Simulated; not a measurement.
The relaxed structure here is a generated cell of Ta: the first start was made by placing the elements on the sites of a structure type, and the end was not matched to a known phase here, so it may be hypothetical. Known forms of Ta include space group No. 229.

A relaxed structure of Ta. Computed with PBEsol (plane waves to 420 eV, PAW, scalar-relativistic).

```xyz
2
Lattice="0.0000 2.5785 4.9190 1.4208 0.0000 4.9190 1.4208 2.5785 0.0000" Properties=species:S:1:pos:R:3 pbc="T T T"
Ta     0.7104     1.2892     2.4595
Ta     0.0000     0.0000     0.0000
```

Q: Find the space group and the Wyckoff positions (tolerance 0.01 Å).

A: Space group Fddd, origin choice 1 (No. 70); a = 2.842 Å, b = 5.157 Å, c = 9.838 Å, α = 90.00°, β = 90.00°, γ = 90.00°

| atom | site | symmetry | x | y | z |
|---|---|---|---|---|---|
| Ta | 8a | 222 | 0.0000 | 0.0000 | 0.0000 |

This is the AFLOW prototype A_oF8_70_a.

Q: Give the shortest distances between elements (the closest pairs, up to four, under 3.6 Å).

A: Ta–Ta 2.84 Å.

```json
{
  "volume_per_atom": "18.02 Å³",
  "band_gap": "no gap (metallic)",
  "Density of states at the Fermi level": "about 1.1 states/eV/atom (0.05 eV Fermi–Dirac broadening, 19×19×19 k-mesh)"
}
```

No spin polarisation in the result.

The run could not lose the symmetry of its start; a randomly shaken copy of 4 atoms returns to this structure.

All atoms sit on sites fixed by symmetry, so only the cell could relax.
